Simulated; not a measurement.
**Ca5Ir2N6, one structure, two calculations**

Cell: a computed structure from the Materials Project (it need not be an observed phase), atoms as given.

```cif
data_Ca5Ir2N6
_symmetry_space_group_name_H-M 'C2/c'
_symmetry_Int_Tables_number 15
_cell_length_a 10.0595
_cell_length_b 6.7274
_cell_length_c 12.4610
_cell_angle_alpha 90.000
_cell_angle_beta 103.941
_cell_angle_gamma 90.000
loop_
_atom_site_label
_atom_site_type_symbol
_atom_site_symmetry_multiplicity
_atom_site_Wyckoff_symbol
_atom_site_fract_x
_atom_site_fract_y
_atom_site_fract_z
Ca1 Ca 4 e 0.5000 0.8744 0.7500
Ca3 Ca 8 f 0.5597 0.2431 0.0008
Ca7 Ca 8 f 0.1615 0.8774 0.7235
Ir Ir 8 f 0.7681 0.0662 0.5531
N15 N 8 f 0.6342 0.0391 0.6403
N19 N 8 f 0.2911 0.9938 0.5953
N23 N 8 f 0.9562 0.0395 0.6275
```

One atom of each set is listed; the run and its k-mesh use a cell of 26 atoms with edges of 6.05, 6.05, 12.46 Å.

First run. Method: Kohn–Sham DFT, PBE, plane waves and PAW, scalar-relativistic, collinear spin, 420 eV cutoff, Γ-centred 5×5×3 k-points, Fermi–Dirac smearing 0.02 eV. Start moments as typed (μB): 1 on each Ir, none on the rest.

```
site  V_zz (10²¹ V/m²)     η
 Ca1             -2.70  0.01
 Ca3              2.23  0.85
 Ca7              2.80  0.33
  Ir              22.6  0.87
 N15             -3.72  0.52
 N19              1.37  0.83
 N23             -3.17  0.43
```

Second run. The same atoms and settings, except that the mesh is 6×6×3 and the Fermi–Dirac smearing is 0.05 eV.

(1) Given the first result, estimate the second.

## Answers

(1) 

```csv
site,V_zz,η,change of V_zz
Ca1,-2.69,0.02,+0.01
Ca3,2.23,0.84,0.00
Ca7,2.80,0.32,0.00
Ir,22.0,0.90,-0.57
N15,-3.67,0.53,+0.05
N19,1.34,0.84,-0.03
N23,-3.15,0.44,+0.02
```

The largest change of V_zz is on Ir, from 22.6 to 22.0. In per cent, |V_zz| changes by 0 on Ca, -3 on Ir, -1 on N (all sites that start above 2).

Spin–orbit coupling is left out, which by the program's warning shifts gradients at and beside heavy atoms such as Ir by some per cent, and by up to a factor of two. Semilocal functionals make gaps too small and can close them, so the real compound need not be a metal. The start moments die out, and the run ends without spin.
For the first run: The largest force is 0.4 eV/Å, so the atoms aren't at the calculated equilibrium and relaxing them would move these values.
For the second run: The largest force is 0.3 eV/Å, so the atoms aren't at the calculated equilibrium and relaxing them would move these values.

Timing: of two timed runs behind this (inputs of 26 atoms), the shorter took 3.8 min of wall time and the longer 5.1 min, on 2 threads of Arm Neoverse V2. Launch command: `dft run input.yaml --threads 2 --pin off --max-ram 5120MiB --backend cpu --events-out ev --progress --plain --runs-dir out`. The hosts were shared, and the program was a development build.
